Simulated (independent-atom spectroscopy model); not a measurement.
## X-ray fluorescence of NdB₄Rh₄

Material: NdB₄Rh₄, density 9.118 g/cm³ (from a DFT-relaxed cell). Calculated with the Sherman equation for a thick sample under monochromatic light: primary fluorescence only, ideal detector. Only a fixed set of main lines is modelled (Kα, Kβ; from Sc Lℓ, Lη, Lα, Lβ1-4,6,15, Lγ1-3; from Gd Mα and Mβ, which are rough), and Siegbahn partners within 80 eV are merged at their weighted mean. Lines under 1 keV or 0.3 % are left out.

Conditions: 17.479 keV photons, incidence 60°, take-off 40° from the surface.

```
energy (keV)  assignment  relative intensity  depth (μm)
       2.377       Rh Lℓ                 1.1        0.68
       2.519       Rh Lη                0.35        0.79
       2.696    Rh Lα1,2                38.7        0.92
       2.834      Rh Lβ1                15.4         1.0
       2.906    Rh Lβ3,4                 9.1         1.1
       2.923      Rh Lβ6                0.32         1.1
       3.001   Rh Lβ2,15                 3.3         1.2
       3.144      Rh Lγ1                0.60        0.60
       3.364    Rh Lγ2,3                0.77        0.54
       4.633       Nd Lℓ                 2.9         1.1
       5.146       Nd Lη                 1.5         1.4
       5.228    Nd Lα1,2               100.0         1.4
       5.722      Nd Lβ1                73.6         1.8
       5.723      Nd Lβ4                14.4         1.8
       5.829      Nd Lβ3                22.5         1.9
       5.893      Nd Lβ6                 1.2         1.9
       6.090   Nd Lβ2,15                24.0         2.1
       6.604      Nd Lγ1                14.3         2.1
       6.894    Nd Lγ2,3                 9.8         2.1
```

The depth is the 1/e sampling depth of each line in this geometry.

No peak is listed for B: its lines are not excited, lie outside the range or fall under the cut.
